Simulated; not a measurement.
The relaxed structure here is a generated cell of GeSe: the first start was made by placing the elements on the sites of a structure type, and the end was not matched to a known phase here, so it may be hypothetical. Known forms of GeSe include space group No. 62.

One stationary structure of GeSe. Space group Fd-3m (No. 227), AFLOW prototype AB_cF16_227_a_b (B32, as in NaTl). Method: PBEsol (plane waves to 420 eV, PAW, scalar-relativistic).

Space group Fd-3m, origin choice 1 (No. 227); a = 6.748 Å, b = 6.748 Å, c = 6.748 Å, α = 90.00°, β = 90.00°, γ = 90.00°

```tsv
atom	site	symmetry	x	y	z
Se	8a	-43m	0.0000	0.0000	0.0000
Ge	8b	-43m	0.5000	0.5000	0.5000
```
(The calculation used a cell of 4 atoms; values per cell refer to that cell.)

| Property | Value |
|---|---|
| Volume per atom | 19.20 Å³ |
| Band gap | zero (metallic) |
| Density of states at the Fermi level | about 0.48 states/eV/atom (0.05 eV Fermi–Dirac broadening, 12×12×12 k-mesh) |
| Shortest distances | Se–Se 2.92 Å; Ge–Se 2.92 Å; Ge–Ge 2.92 Å |
| k-mesh | 12×12×12 |

Band energies at high-symmetry points (eV from the Fermi level; labels of this space group; no spin-orbit coupling), from −5 eV up to 2.9 eV:

| point | energies |
|---|---|
| Γ | -4.11 -3.91 -3.91 -3.91 -3.24 -3.24 -3.24 -1.07 -1.07 -1.07 |
| X | -0.73 -0.73 0.10 0.10 1.18 1.18 |
| U | -4.24 -2.50 -2.35 -0.63 0.21 1.05 1.21 |
| K | -4.24 -2.50 -2.35 -0.63 0.21 1.05 1.21 |
| L | -4.84 -4.84 -3.35 -3.35 -1.64 -1.28 1.20 1.20 |
| W | -4.00 -4.00 -3.89 -3.89 0.57 0.57 1.26 1.26 |

No spin polarisation in the result.

The run could not lower the symmetry of its start; a shaken copy of this end point relaxes with PBEsol to P1 (No. 1), 0.29 eV/atom lower.
